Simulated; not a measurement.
Cr₂OTe₂:
```
CELL_PARAMETERS angstrom
      3.95942     0.00000     0.00000
      0.00000     3.95942     0.00000
      0.00000     0.00000    34.00000
ATOMIC_POSITIONS crystal
  O  0.00000 0.00000 0.50000
  Cr 0.00000 0.50000 0.50000
  Cr 0.50000 0.00000 0.50000
  Te 0.50000 0.50000 0.55617
  Te 0.50000 0.50000 0.44383
```
The run is spin-polarised.
Free-standing layer in the xy plane with vacuum along z and no interaction between images.

Relaxed with PBE.

**Question.** All from DFT-PBE with PAW potentials, unless another level is named. Give the magnetic order.

**Answer.** antiferromagnetic.

Space group P4/mmm (V2Se2O-type). The layer was typed in or built on a layer type; whether it exists free-standing was not checked. Symmetry was held in the PBE relaxation, as lowered by the spin order; its stability against distortions is not shown here. Magnetic state: antiferromagnetic, chosen from 5 collinear starts compared on coarse meshes (ties went to the first, and starts can fall back to one state), not a proven ground state. No Hubbard U is applied. Scalar-relativistic: spin–orbit coupling is off unless named, which matters more the heavier the elements.

Potentials: the later of the program's two PAW sets.
